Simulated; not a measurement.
Unnamed-code input:

Unnamed-code input:
```yaml
crystal:
  lattice:
    - [3.2316360353, 0.0, 0.0]
    - [-1.6158180176, 2.7986789024, 0.0]
    - [0.0, 0.0, 5.1710182079]
  atoms:
    - { symbol: Zr, position: [0.3333333333, 0.6666666667, 0.75] }
    - { symbol: Zr, position: [0.6666666667, 0.3333333333, 0.25] }
kpoints:
  mp_grid: { grid: [15, 15, 8] }
  band_path:
    path:
      - [[0.0, 0.0, 0.0], [0.5, 0.0, 0.0], [0.3333333333, 0.3333333333, 0.0], [0.0, 0.0, 0.0], [0.0, 0.0, 0.5], [0.5, 0.0, 0.5], [0.3333333333, 0.3333333333, 0.5], [0.0, 0.0, 0.5]]  # Γ-M-K-Γ-A-L-H-A
      - [[0.5, 0.0, 0.5], [0.5, 0.0, 0.0]]  # L-M
      - [[0.3333333333, 0.3333333333, 0.5], [0.3333333333, 0.3333333333, 0.0]]  # H-K
    npoints: 12
basis: { xc_grid: 2 }
hamiltonian:
  xc: pbe
  pseudopotentials: { kind: paw }
scf:
  n_extra_bands: 8
  convergence: { dr2_threshold: 0.0000000001 }
  occupations: { method: gaussian, width: 0.1 }
checkpoint: { write: metal.run }
output:
  forces: true
  stress: true
  eigenvalues: true
  cutoff_correction: 700 eV
  dos:
    e_range: [-15.0, 12.0]
    de: 0.05
    nscf_kmesh: { grid: [22, 22, 12] }
    projected: { site_lists: { cell: [Zr] } }
```

Output (shortened):

```
Pseudopotentials: kind: paw
Pseudopotential: Zr, paw, valence charge 12
Functional definition: PBE
Crystal: 2 atoms, lattice volume = 46.768 Å³
Basis set: ecut = 420 eV, 941 PW (Γ), exchange–correlation on 48×48×72 points (8 copies of the dense FFT grid, shifted against one another)
Bands: 20, of which v1, the nominal top of the filled ones, is band 12 counted from 1 (11 counted from 0)
Symmetry: 24 space group operations
Space group: P63/mmc (ITA 194), of the structure as read, at distance tolerance 3.6e-5 Å
k-points: 135 of 1800
Initial wavefunctions: pseudopotential atomic-orbital guess
Eigensolver: davidson
Functional: x = pbe(κ = 0.804, μ = 0.2195149727645171), c = pbe(β = 0.06672455060314922)
SCF iter   1: F=—  HF=-8367.677118 eV  |F-HF|=—  |Δ(HF+E_count)|=         —  Δρ=3.14e-3  dr2=2.05e-3  ethr=1.77e-3  ⟨swp⟩=5.0  Hψ=10978  notcnv=0
all-band conjugate gradients solve this SCF's bands
preconditioner: auto → Kerker (q_TF=auto, 2.441 Å⁻¹)
SCF iter   2: F=—  HF=-8367.676250 eV  |F-HF|=—  |Δ(HF+E_count)|=   8.67e-4  Δρ=1.89e-3  dr2=7.99e-4  ethr=8.52e-6  ⟨swp⟩=2.7  Hψ=5090  notcnv=0
SCF iter   3: F=—  HF=-8367.676539 eV  |F-HF|=—  |Δ(HF+E_count)|=   2.89e-4  Δρ=2.78e-4  dr2=2.28e-5  ethr=3.33e-6  ⟨swp⟩=2.3  Hψ=3438  notcnv=0
SCF iter   4: F=—  HF=-8367.676534 eV  |F-HF|=—  |Δ(HF+E_count)|=   5.42e-6  Δρ=8.38e-5  dr2=2.78e-6  ethr=9.50e-8  ⟨swp⟩=2.5  Hψ=3937  notcnv=0
SCF iter   5: F=—  HF=-8367.676533 eV  |F-HF|=—  |Δ(HF+E_count)|=   5.91e-7  Δρ=1.23e-5  dr2=4.67e-8  ethr=1.16e-8  ⟨swp⟩=2.2  Hψ=3181  notcnv=0
SCF iter   6: F=—  HF=-8367.676533 eV  |F-HF|=—  |Δ(HF+E_count)|=   1.22e-8  Δρ=2.02e-6  dr2=1.40e-9  ethr=1.94e-10  ⟨swp⟩=2.5  Hψ=4024  notcnv=0
SCF iter   7: F=-8367.676533 eV  HF=-8367.676533 eV  |F-HF|=3.64e-12  |Δ(HF+E_count)|=  1.11e-10  Δρ=2.78e-7  dr2=2.78e-11  ethr=1.00e-12  ⟨swp⟩=7.0  Hψ=10309  notcnv=0
SCF 1 converged in 7 iterations: F = -8367.676533 eV  dr2 = 2.78e-11
NSCF: frozen V_eff on 111 k-points
NSCF: frozen V_eff on 364 k-points
SCF converged after 7 iterations
Free energy (F): -8367.676533 eV
Harris-Foulkes:  -8367.676533 eV  (|F-HF|=3.64e-12)
Internal energy: -8367.666614 eV  (E = F + TS)
E sigma→0 (E₀):  -8367.671574 eV
Entropy (-TS):   -0.009919 eV (-4.959 meV/atom)
Estimated correction to a cutoff of 700 eV: -0.000784 eV
Fermi energy:    13.954187 eV
--- Per-component energies (eV) ---
  E_band       = -195.476251
  E_kinetic    = 664.992612
  E_local      = -1257.819260  (includes V_loc(G=0)·N_el)
  E_nonlocal   = 161.017969
  E_hartree    = 389.317226
  E_xc         = -322.830893
  E_vxc        = -381.200356  (∫ρ·V_xc dr)
  E_paw        = -5908.227546  (= ΣΔE_a)
  E_vpaw       = -161.101796  (= ΣTr[D̂ρ^β])
  E_aug_tail   = 0.000049  (compensation charges beyond the density's cutoff)
  E_ewald      = -2094.116772
  E_smearing   = -0.009919  (= −TS)
  E_closure    = 0.000000  (closes the sum)
  Σ components = -8367.676533   (vs F -8367.676533, Δ=0.00e0)
  [band-id]    e_kinetic+e_local+e_nonlocal+2·e_hartree+e_vxc+e_vpaw+e_augmentation_tail = -195.476329   (vs E_band -195.476251, Δ=-7.77e-5)
--- Forces (eV/Å), atoms counted from 1 ---
  atom   1  Zr     0.00000000     0.00000000     0.00000000
  atom   2  Zr     0.00000000     0.00000000     0.00000000
  max |Σ_I F_I| component: 9.25e-18 eV/Å
--- Stress (GPa, compression-positive) ---
        0.001382       0.000000       0.000000
        0.000000       0.001382       0.000000
        0.000000       0.000000      -0.001131
  P = ⅓ Tr σ = 0.0005 GPa (0.005 kbar)
  The stress holds the Pulay correction. Without it, at fixed plane waves, as pw.x and ABINIT print it: P = -0.0175 GPa
  The stress includes an estimate of the error left by incomplete SCF convergence (largest component 0.0002 GPa).
--- Band table (eV; the first three rows and the last of 135) ---
  k-point 0: bands = ["-34.8954", "-34.7460", "-13.4145", "-12.5545", "-12.5545", "-12.4303", "-12.4181", "-12.4181", "8.2938", "10.9158", "14.8047", "14.8047", "14.9049", "15.0525", "15.4828", "15.4828", "16.0945", "16.0945", "18.3503", "18.3503"]
  k-point 1: bands = ["-34.8898", "-34.7518", "-13.3794", "-12.5493", "-12.5493", "-12.4704", "-12.4233", "-12.4233", "8.4232", "10.9046", "14.7384", "14.7384", "14.8049", "14.8143", "15.3869", "15.3869", "16.2891", "16.2891", "18.3864", "18.3864"]
  k-point 2: bands = ["-34.8738", "-34.7682", "-13.2784", "-12.5833", "-12.5347", "-12.5347", "-12.4382", "-12.4382", "8.7941", "10.8177", "14.3184", "14.5398", "14.6422", "14.6422", "15.1596", "15.1596", "16.7528", "16.7528", "18.4040", "18.4040"]
  k-point 134: bands = ["-34.7259", "-34.7259", "-13.1858", "-13.1858", "-12.9605", "-12.9605", "-12.5856", "-12.5856", "12.5056", "12.5056", "12.6702", "12.6702", "13.9003", "13.9003", "15.9560", "15.9560", "18.3185", "18.3185", "21.9357", "21.9357"]
  band table: 20 of 20 bands, residual norms ≤ 1.0e-3 eV
```

Space group P6_3/mmc (hcp (Mg type)). The PBE relaxation kept the symmetry of its start. No spin polarisation was allowed. Axis ratios of metals converge slowly with the k-mesh, so a and c are less sure than the volume. Scalar-relativistic: spin–orbit coupling is off unless named, which matters more the heavier the elements.

Potentials: the later of the program's two PAW sets.

The unnamed code is a plane-wave DFT program.
